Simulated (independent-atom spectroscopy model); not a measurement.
Simulated for a thin foil from relativistic binary-encounter-Bethe cross sections with tabulated yields, Coster-Kronig feeding and branching; no absorption or detector response. Only a fixed set of main lines is modelled (Kα, Kβ; from Sc Lℓ, Lη, Lα, Lβ1-4,6,15, Lγ1-3; from Gd Mα and Mβ, which are rough), and Siegbahn partners within 80 eV are merged at their weighted mean. Lines under 0.5 % are left out. Conditions: 200 keV beam, spectrum up to 20 keV.

Problem. Every element of the compound shows at least one peak. Which elements are present, and in what ratio?

```csv
energy (keV),relative intensity
0.678,2.5
0.693,0.66
0.776,28.2
0.791,8.1
0.866,1.6
3.045,3.7
3.272,1.2
3.443,100.0
3.663,42.3
3.734,17.7
3.792,0.76
3.905,11.8
4.132,5.1
4.376,3.5
6.925,34.0
7.649,4.6
```

In this model the signal per atom, relative to the largest, is 1.00 for the peak at 6.925, 0.981 for the peak at 3.443.

Solution. CoSn₃. Assignments: 0.678 Co Lℓ, 0.693 Co Lη, 0.776 Co Lα1,2, 0.791 Co Lβ1, 0.866 Co Lβ3,4, 3.045 Sn Lℓ, 3.272 Sn Lη, 3.443 Sn Lα1,2, 3.663 Sn Lβ1, 3.734 Sn Lβ3,4, 3.792 Sn Lβ6, 3.905 Sn Lβ2,15, 4.132 Sn Lγ1, 4.376 Sn Lγ2,3, 6.925 Co Kα1,2, 7.649 Co Kβ1,3. Intensity over signal per atom gives Co 34.0/1.00 ≈ 34, Sn 100.0/0.981 ≈ 100, in the ratio 1 : 3.
